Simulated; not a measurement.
Starting cell, Si (space group Ia-3):

```
Si
1.0
   -6.65864     6.65864     6.65864
    0.00000     0.00000     6.65864
    0.00000     6.65864     0.00000
Si
16
Direct
  0.89852   0.20295   0.20295
  0.39852   0.20295   0.20295
  0.10148   0.00000   0.29705
  0.60148   0.00000   0.29705
  0.89852   0.50000   0.00000
  0.39852   0.50000   0.00000
  0.60148   0.29705   0.50000
  0.10148   0.29705   0.50000
  0.60148   0.79705   0.79705
  0.10148   0.79705   0.79705
  0.89852   0.00000   0.70295
  0.39852   0.00000   0.70295
  0.10148   0.50000   0.00000
  0.60148   0.50000   0.00000
  0.39852   0.70295   0.50000
  0.89852   0.70295   0.50000
```

The atoms are displaced by Q × the pattern below (from a DFPT mode at H = (0.5, 0.5, 0.5), largest move 1; Q in Å), at fixed cell. It is one choice among 3 degenerate patterns. (q is in reciprocal vectors of the primitive cell; the cell shown is doubled to hold the pattern.)

```json
[
 {"atom": "Si1", "x": "0.292", "y": "0.309", "z": "-0.905"},
 {"atom": "Si2", "x": "-0.292", "y": "-0.309", "z": "0.905"},
 {"atom": "Si3", "x": "0.292", "y": "0.309", "z": "0.905"},
 {"atom": "Si4", "x": "-0.292", "y": "-0.309", "z": "-0.905"},
 {"atom": "Si5", "x": "0.292", "y": "-0.309", "z": "0.905"},
 {"atom": "Si6", "x": "-0.292", "y": "0.309", "z": "-0.905"},
 {"atom": "Si7", "x": "-0.292", "y": "0.309", "z": "0.905"},
 {"atom": "Si8", "x": "0.292", "y": "-0.309", "z": "-0.905"},
 {"atom": "Si9", "x": "0.292", "y": "0.309", "z": "-0.905"},
 {"atom": "Si10", "x": "-0.292", "y": "-0.309", "z": "0.905"},
 {"atom": "Si11", "x": "-0.292", "y": "-0.309", "z": "-0.905"},
 {"atom": "Si12", "x": "0.292", "y": "0.309", "z": "0.905"},
 {"atom": "Si13", "x": "-0.292", "y": "0.309", "z": "-0.905"},
 {"atom": "Si14", "x": "0.292", "y": "-0.309", "z": "0.905"},
 {"atom": "Si15", "x": "0.292", "y": "-0.309", "z": "-0.905"},
 {"atom": "Si16", "x": "-0.292", "y": "0.309", "z": "0.905"}
]
```

Calculation: PBE (plane waves to 420 eV, PAW, scalar-relativistic). k mesh 10×10×10 (Γ-centred), Fermi-Dirac smearing 0.05 eV. The energy includes the smearing's −TS. With partly filled bands, energies and forces of such displacements shift with the k mesh and the smearing. Si was relaxed with its symmetry unable to fall. This is one of several known forms of Si; the measured ambient cells at hand have space group No. 227. ΔE is measured from the undisplaced structure. The last digit holds for this mesh only.

```csv
Q (Å),ΔE (meV/cell)
-0.180,5780.0
-0.150,3975.1
-0.120,withheld
-0.090,1419.8
-0.060,630.6
-0.030,157.6
0.000,0.0
0.030,157.6
0.060,630.6
0.090,1419.8
0.120,withheld
0.150,3975.1
0.180,5780.0
```

Question: Fit an even polynomial form (powers 2, 4, 6) to the given rows and predict ΔE at Q = 0.120.

Answer: Least squares on the 11 given rows: ΔE = (175100)·Q² + (-3279)·Q⁴ + (3233000)·Q⁶, in meV/cell with Q in Å; root-mean-square residual 0.14 meV/cell. At 0.120 the fit gives 2530.4 meV/cell; the calculation gives 2530.0 meV/cell, so the interpolation is off by 0.4 (+0.0 %). The quadratic term alone would give 2521.4 meV/cell.

(A displaced cell: forces are minus the slopes of the energy, force constants its curvatures, and phonons follow from these.)
